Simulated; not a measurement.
# HfGaTe: settings compared

Run with:

```bash
dft run input.yaml --threads 1 --pin off --max-ram 2560MiB --backend cpu --events-out ev --progress --plain --runs-dir out
```

The input file (plane waves):

```yaml
crystal:
  lattice:
    - [3.748766, 0.0, 0.0]
    - [0.0, 3.748766, 0.0]
    - [0.0, 0.0, 9.938826]
  atoms:
    - { symbol: Hf, position: [0.0, 0.5, 0.217] }
    - { symbol: Hf, position: [0.5, 0.0, 0.783] }
    - { symbol: Ga, position: [0.0, 0.0, 0.0] }
    - { symbol: Ga, position: [0.5, 0.5, 0.0] }
    - { symbol: Te, position: [0.0, 0.5, 0.645] }
    - { symbol: Te, position: [0.5, 0.0, 0.355] }
  symmetry: { tolerance: 0.0003 }
kpoints:
  mp_grid: { grid: [5, 5, 2], shift: [0, 0, 0] }
magnetization:
  spin_polarized: false
scf:
  occupations: { method: methfessel_paxton, width: 0.0611 }
hamiltonian:
  pseudopotentials: { kind: paw }
  xc: r2scan
basis:
  ecutwfc: 500
output:
  forces: true
  stress: true
  eigenvalues: true
relax:
  max_steps: 40
  cell: {}
```

Origin of the cell: a known structure type with other elements, at an estimated volume, so it need not be a known compound.

Output of this run (shortened):

```
Pseudopotentials: kind: paw
Pseudopotential: Hf, paw, valence charge 26, recommended cutoff 500 eV (meta_gga), Hf.paw
Pseudopotential: Ga, paw, valence charge 13, recommended cutoff 500 eV (meta_gga), Ga.paw
Pseudopotential: Te, paw, valence charge 16, recommended cutoff 500 eV (meta_gga), Te.paw
Functional definition: r2SCAN
  exchange = r2scan_x(k0 = k0, k1 = k1, a1 = a1)
  correlation = r2scan_c
Crystal: 6 atoms, lattice volume = 139.673 Å³
Basis set: ecut = 500 eV, 3581 PW (Γ), exchange–correlation on 120×120×300 points (64 copies of the dense FFT grid, shifted against one another)
Bands: 66, of which v1, the nominal top of the filled ones, is band 55 counted from 1 (54 counted from 0)
Symmetry: 16 space group operations
[… 11 lines left out …]
Initial density: superposition of atomic densities (neutral atoms: chi_scale 0, normalization atom), corrected by the library's trained network
Functional: x = r2scan, c = r2scan; τ floored in thin density (d = 2e-4 eV/Å³)
SCF iter   1: F=—  HF=-53039.711199 eV  Δρ=7.79e-3  dr2=6.65e-2  dr2_τ=6.76e-2  defer=1
SCF iter   2: F=—  HF=-53039.775855 eV  S|Δr|=    0.00e0  Δρ=3.82e-3  dr2=2.75e-2  dr2_τ=1.77e-3  defer=45
SCF iter   3: F=—  HF=-53039.775991 eV  S|Δr|=    0.00e0  Δρ=2.51e-3  dr2=8.25e-3  dr2_τ=5.24e-4  defer=45
SCF iter   4: F=—  HF=-53039.777933 eV  S|Δr|=    0.00e0  Δρ=1.27e-3  dr2=3.04e-3  dr2_τ=5.65e-5  defer=45
SCF iter   5: F=—  HF=-53039.777986 eV  S|Δr|=    0.00e0  Δρ=3.18e-4  dr2=1.72e-4  dr2_τ=4.27e-6  defer=45
SCF iter   6: F=—  HF=-53039.777994 eV  S|Δr|=    0.00e0  Δρ=1.00e-4  dr2=1.61e-5  dr2_τ=5.07e-7  defer=45
SCF iter   7: F=—  HF=-53039.778000 eV  S|Δr|=    0.00e0  Δρ=3.53e-5  dr2=2.39e-6  dr2_τ=5.46e-8  defer=45
SCF iter   8: F=—  HF=-53039.778002 eV  S|Δr|=    0.00e0  Δρ=1.00e-5  dr2=1.47e-7  dr2_τ=7.19e-9  defer=45
SCF iter   9: F=-53039.778002 eV  HF=-53039.778002 eV  S|Δr|=    0.00e0  Δρ=2.66e-6  dr2=1.03e-8  dr2_τ=5.81e-10
relax step   1: F+E_penalty+E_count = -53039.778002 eV  Δ(F+E_penalty+E_count) = +0.000e0 eV  max|allowed force component| = 1.337e0 eV/Å  Δτ_max = 0.0000 Å  P = -0.727 GPa  Ω = 139.673 Å³  ( […]
relax step   2: F+E_penalty+E_count = -53039.582825 eV  Δ(F+E_penalty+E_count) = +1.952e-1 eV  max|allowed force component| = 1.917e0 eV/Å  Δτ_max = 0.1938 Å  P = +0.630 GPa  Ω = 142.066 Å³ […]
relax step   3: F+E_penalty+E_count = -53039.941193 eV  Δ(F+E_penalty+E_count) = -1.632e-1 eV  max|allowed force component| = 1.169e-1 eV/Å  Δτ_max = 0.0782 Å  P = -0.243 GPa  Ω = 139.318 Å³ […]
relax step   4: F+E_penalty+E_count = -53039.948240 eV  Δ(F+E_penalty+E_count) = -7.047e-3 eV  max|allowed force component| = 5.672e-2 eV/Å  Δτ_max = 0.0317 Å  P = -0.026 GPa  Ω = 140.006 Å³ […]
relax step   5: F+E_penalty+E_count = -53039.951803 eV  Δ(F+E_penalty+E_count) = -3.563e-3 eV  max|allowed force component| = 9.366e-3 eV/Å  Δτ_max = 0.0353 Å  P = +0.011 GPa  Ω = 141.349 Å³ […]
relax step   6: F+E_penalty+E_count = -53039.952188 eV  Δ(F+E_penalty+E_count) = -3.854e-4 eV  max|allowed force component| = 3.478e-3 eV/Å  Δτ_max = 0.0109 Å  P = -0.003 GPa  Ω = 141.893 Å³ […]
relax step   7: F+E_penalty+E_count = -53039.952186 eV  Δ(F+E_penalty+E_count) = +1.945e-6 eV  max|allowed force component| = 6.462e-4 eV/Å  Δτ_max = 0.0046 Å  P = -0.005 GPa  Ω = 142.101 Å³ […]
relax step   8: F+E_penalty+E_count = -53039.952901 eV  Δ(F+E_penalty+E_count) = -7.152e-4 eV  max|allowed force component| = 6.638e-4 eV/Å  Δτ_max = 0.0000 Å  P = -0.002 GPa  Ω = 142.101 Å³  stress off target by 5.04e-3 GPa […]
SCF 8 converged in 7 iterations: F = -53039.952901 eV  dr2 = 5.34e-11
basis re-selected at this cell: Δ(F+E_penalty+E_count) = -7.152e-4 eV, ΔP = +0.003 GPa vs the last step (what re-selecting the basis moved, of the pressure what is left beyond the Pulay corre […]
SCF converged after 7 iterations
Stability not checked: this state was not tested for a lower state beside it, because cold or Methfessel-Paxton smearing, or corrected tetrahedra, fill the levels in a way that the test cannot read (fill_not_monotonic; […]
Free energy (F): -53039.952901 eV
Harris-Foulkes:  -53039.952901 eV  (|F-HF|=5.09e-11)
Internal energy: -53039.951470 eV  (E = F + TS)
E sigma→0 (E₀):  -53039.952543 eV
Entropy (-TS):   -0.001431 eV (-0.239 meV/atom)
Fermi energy:    12.853474 eV
--- Per-component energies (eV) ---
  E_band       = -739.831084
  E_kinetic    = 1437.886975
  E_local      = -19993.078873  (includes V_loc(G=0)·N_el)
  E_nonlocal   = -2270.330864
  E_hartree    = 9870.138323
  E_xc         = -922.826306
  E_vxc        = -930.257279  (∫ρ·V_xc dr)
  E_paw        = -27276.112838  (= ΣΔE_a)
  E_vpaw       = 1226.888026  (= ΣTr[D̂ρ^β])
  E_aug_tail   = -0.000140  (compensation charges beyond the density's cutoff)
  E_vtau       = 48.784329  (kinetic-family band-sum trace: ∫τ·v_τ [+ j·A + Jᵃ·Aᵃ] dr)
  E_ewald      = -13885.534363
  E_core_change = -0.093385  (= ΣΔE_core)
  E_smearing   = -0.001431  (= −TS)
  Σ components = -53039.952901   (vs F -53039.952901, Δ=0.00e0)
--- Forces (eV/Å), atoms counted from 1 ---
  atom   1  Hf     0.000000     0.000000    -0.000523
  atom   2  Hf    -0.000000     0.000000     0.000523
  atom   3  Ga     0.000000     0.000000     0.000000
  atom   4  Ga     0.000000     0.000000    -0.000000
  atom   5  Te     0.000000     0.000000     0.000664
  atom   6  Te    -0.000000     0.000000    -0.000664
  max |Σ_I F_I| component: 1.63e-18 eV/Å
--- Stress (GPa, compression-positive) ---
       -0.005036       0.000000      -0.000000
        0.000000      -0.005036       0.000000
       -0.000000       0.000000       0.004486
  P = ⅓ Tr σ = -0.0019 GPa (-0.019 kbar)
--- Relaxed structure (7 steps of the walk, 6 accepted, 1 SCFs on fresh bases) ---
  F+E_penalty+E_count = -53039.952901 eV   max|allowed force component| = 6.638e-4 eV/Å   (the final SCF, on the basis selected at the relaxed cell)
  cell:  # Å, volume = 142.1006 Å³
    - [3.710941, 0.0, 0.0]
    - [0.0, 3.710941, 0.0]
    - [0.0, 0.0, 10.318767]
  atoms:
    - { symbol: Hf, position: [0.0, 0.5, 0.218531] }
    - { symbol: Hf, position: [0.5, 0.0, 0.781469] }
    - { symbol: Ga, position: [0.0, 0.0, 0.0] }
    - { symbol: Ga, position: [0.5, 0.5, 0.0] }
    - { symbol: Te, position: [0.0, 0.5, 0.657396] }
    - { symbol: Te, position: [0.5, 0.0, 0.342604] }
```

The same input was run again with these changes:

1. `scf.eigensolver.kind` default → davidson
2. `scf.occupations.method` methfessel_paxton → gaussian; `scf.occupations.width` 0.0611 → 0.005; `relax.f_tol` default → 0.001; `relax.max_displacement` default → 0.3
3. `relax.f_tol` default → 0.005; `relax.max_displacement` default → 0.05; `basis.ecutrho_ratio` default → 4
4. `kpoints.mp_grid.grid` [5, 5, 2] → [5, 4, 3]; `scf.max_iter` default → 60

```csv
run,end,SCF iterations,volume (Å³/atom),max force component (eV/Å),moment (μB),ΔE(σ→0) (meV/atom)
base,converged,75,23.68,0.001,–,0
1,converged,76,23.68,0.001,–,0.00
2,converged,100,23.68,0.001,–,0.14
3,converged,77,23.69,0.003,–,0.00
4,converged,61,23.21,0.001,–,3.94
```

Energies are compared only where functional, datasets, charge and starting cell are the same.


Not properties of the system: run 4 (a mesh that breaks the symmetry).

Caveats of the base run: no moments, though an odd count or open d shells may carry them; no spin-orbit coupling, though heavy elements are present; the k mesh is coarse if the cell is a metal; the relaxation held the start's symmetry, so the end may be a saddle point.

Run 4: the k mesh keeps only part of the crystal's symmetry.

The base run took 340 s of wall time on 1 CPU thread(s) of a shared host, from the program's own first density.
